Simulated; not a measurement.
An input:

Input:
```yaml
crystal:
  lattice:
    - [2.9798388573, 0.0, 0.0]
    - [-1.4899194287, 2.5806161496, 0.0]
    - [0.0, 0.0, 4.6503447409]
  atoms:
    - { symbol: Al, position: [0.3333333333, 0.6666666667, 0.5113148217] }
    - { symbol: Be, position: [0.6666666667, 0.3333333333, 0.9905998085] }
    - { symbol: O, position: [0.3333333333, 0.6666666667, 0.1147041373] }
    - { symbol: N, position: [0.6666666667, 0.3333333333, 0.6333712325] }
kpoints:
  mp_grid: { grid: [11, 11, 6] }
hamiltonian:
  xc: r2scan
  pseudopotentials: { paw: { folder: ./paw }, kind: paw }
scf:
  occupations: { method: gaussian, width: 0.01 }
relax:
  f_tol: 0.002
  max_steps: 60
  cell: { stress_tol: 0.03 }
output: { eigenvalues: true }
```

Problem. How many symmetry operations and irreducible k-points will the run report?

Solution. 6 operations, 84 of 726 k-points.

Problem. With a cutoff of 500 eV, how many plane waves at Γ?

Solution. 929.

It took about 30 core-seconds (a rough figure) on shared server cores.

Space group P3m1. The start of the workflow was typed in or built on a structure type; neither database checked (COD, Materials Project) lists it. Whether it is the stable phase at ambient conditions was not checked. The r²SCAN relaxation kept the symmetry of its start; its stability against distortions is not shown here.

Potentials: the earlier of the program's two PAW sets. The files were generated under PBE; for other functionals the program regenerates the frozen cores, and for LDA and PBEsol the local potential too.

The program is a plane-wave DFT code.
